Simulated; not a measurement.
Relaxed polymorphs of V3Si. All values below come from PBEsol (plane waves to 420 eV, PAW, scalar-relativistic). One row is withheld; estimate it from its structure type and the trend of the others. Both P4/mmm cells have the site pattern of Ti3Cu: the one with values given relaxed to c > a, the withheld one to c < a.

```tsv
structure	coordination	E − E(first row) (eV/atom)	V (Å³/atom)
Pm-3n, cP8, A15 (Cr3Si type)	V 4, Si 12	0.00	12.56
P4/mmm, tP4	–	0.15	12.69
Imma, oI16	–	0.17	12.80
I4/mmm, tI16, AFLOW prototype A3B_tI16_139_cde_e (D0_23, as in ZrAl3)	–	0.18	12.70
Cmcm, oS16	–	0.09	12.66
P4/mmm, tP4, AFLOW prototype AB3_tP4_123_a_ce (L6_0, as in Ti3Cu)	–	[?]	[?]
Fm-3m, cF16, AFLOW prototype AB3_cF16_225_a_bc (D0_3, as in BiF3)	–	0.17	12.58
Pnma, oP16, AFLOW prototype AB3_oP16_62_c_cd (D0_11, as in Fe3C)	–	0.17	12.99
```

### Question
Fill in the missing entries.

### Answer

- P4/mmm, tP4, AFLOW prototype AB3_tP4_123_a_ce (L6_0, as in Ti3Cu), E − E(first row) (eV/atom): 0.12
- P4/mmm, tP4, AFLOW prototype AB3_tP4_123_a_ce (L6_0, as in Ti3Cu), V (Å³/atom): 12.62

The withheld cell: P4/mmm (No. 123), tP4, AFLOW prototype AB3_tP4_123_a_ce (L6_0, as in Ti3Cu); a = 3.9575 Å, b = 3.9575 Å, c = 3.2233 Å, α = 90.00°, β = 90.00°, γ = 90.00°; Si 1b (0.000, 0.000, 0.500); V 2f (0.000, 0.500, 0.000); V 1d (0.500, 0.500, 0.500). Coordination numbers (neighbours up to the widest gap in distance over summed covalent radii, below 1.35; n+m marks a second, longer set; metal–metal contacts left out).

Each run could gain symmetry but not lose that of its start, so entries can be saddle points. From databases, or of a type measured for this composition: Pm-3n, cP8, A15 (Cr3Si type); the others are generated cells (placed on structure types, drawn at random, substituted or restacked) that were not matched to a known phase here. Static energies at zero pressure. No spin polarisation in the result.
